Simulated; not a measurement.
Task: Monolayer Zr2H2NO2 (M2XT2 MXene (fcc sites)-type, P-3m1 in the vacuum cell, 7 atoms) is relaxed with r²SCAN+D4 in a plane-wave PAW code. What in-plane lattice and thickness result?

Result: a = 3.280 Å; 6.95 Å between the outermost nuclei.

Electronic character: metallic. Work function: 2.40 eV. Gap with spin–orbit coupling: none. Bader charges: H +0.51, O -1.38, Zr +1.89, N -2.04 e.

The layer was typed in or built on a layer type; whether it exists free-standing was not checked. Symmetry was held in the r²SCAN+D4 relaxation; its stability against distortions is not shown here. The workflow began spin-polarised and lost its moments. Scalar-relativistic: spin–orbit coupling is off unless named, which matters more the heavier the elements.

Potentials: the later of the program's two PAW sets.
